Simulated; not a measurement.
**AcS: what a change of element does**

All numbers are results of PBE, scalar-relativistic (spin polarisation where moments were expected) in a plane-wave PAW code at 600 eV, Gaussian smearing of 0.05 eV, not measurements.

AcS was relaxed to zero pressure in the PtS-type structure, built from a prototype.

It takes space group P4_2/mmc (No. 131, tetragonal). The conventional cell has a = 4.534 Å, b = 4.534 Å, c = 7.536 Å, α = 90.00°, β = 90.00°, γ = 90.00°. Ac (site symmetry mmm) has 4 S at 2.95 Å as nearest neighbours. S (site symmetry -4m2) has 4 Ac at 2.95 Å as nearest neighbours. Neighbours are those within 15 % of a site's shortest distance, so a longer bond may be listed from one end only.

Results for AcS: a (Å) 4.534, c (Å) 7.536, V (Å³/atom) 38.73, shortest unlike bond (Å) 2.95, gap (eV) metal, B0 (GPa) 42, E_f (eV/atom) -1.64.

Task: All S is replaced by Se and the cell relaxed again in the same space group. What comes out?

Result: AcSe: a (Å) 4.662, c (Å) 7.960, V (Å³/atom) 43.25, shortest unlike bond (Å) 3.06, gap (eV) metal, B0 (GPa) 35, E_f (eV/atom) -1.45.

The volume changes by +11.7 %, or +3.7 % in mean length, and the shortest unlike bond by 0.11 Å. The bulk modulus goes from 42.3 to 35.4 GPa, as V^−1.6: with like bonding the larger cell is the softer. The formation energy moves by 0.19 eV/atom, so AcS is the more strongly bound against its own elements.

Whether AcS and AcSe form in this structure isn't claimed. Spin–orbit coupling is left out, which matters for the heaviest elements here. E_f is the formation energy from the elements run alike, at 0 K, without zero-point energy or dispersion between the molecules, chains or layers of the solid elements; it is good to about 0.01 eV/atom as a calculation.

All runs used the PAW datasets of the set soft_2.

Wall time of the runs with 4 atoms in the input, where recorded: PBE fixed-volume relaxation (14 runs), 41 to 65 s each; PBE single point (2 runs), 88 to 96 s each. They ran on 2 threads of Arm Neoverse V2 (where recorded). Launch command of the longest: `dft run input.yaml --threads 2 --pin off --max-ram 3072MiB --backend cpu --events-out ev --progress --plain --runs-dir out`. This isn't a like-for-like benchmark. Some hosts were shared, and the program was a development build.
